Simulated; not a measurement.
CdSe (wurtzite, P6_3mc) at seven volumes, r²SCAN in a plane-wave PAW code, shape and atoms relaxed at each. One row is withheld.

| V (Å³/atom) | P (GPa) | gap on the k-mesh (eV) |
|---|---|---|
| 26.268 | 6.00 | 1.32 |
| 27.134 | 3.66 | 1.25 |
| 28.000 | 1.68 | 1.18 |
| 28.865 | 0.00 | 1.10 |
| 29.731 | -1.42 | 1.03 |
| 30.597 | ? | ? |
| 31.463 | -3.64 | 0.90 |

**Question.** Fit the shown pressures and predict the withheld one.

**Answer.** P = (3/2)B₀(x^(7/2) − x^(5/2))[1 + (3/4)(B′ − 4)(x − 1)] with x = (V₀/V)^(2/3). Least squares on the six rows gives V₀ = 28.866 Å³/atom, B₀ = 51.4 GPa, B′ = 4.53. At V = 30.597, x = 0.9619 and P = -2.62 GPa. The run itself gave -2.62 GPa.

**Question.** Do the same for the gap.

**Answer.** A parabola in y = ln(V/V₀) gives E_g = 1.10 + (-2.4)y + (0)y² eV, coefficients rounded; at y = 0.0582 the unrounded fit gives 0.97 eV. The run gave 0.97 eV.

Symmetry was held in the r²SCAN relaxation; of distortions, only those at the zone centre were tested. Scalar-relativistic: spin–orbit coupling is off unless named, which matters more the heavier the elements.

Potentials: the later of the program's two PAW sets.
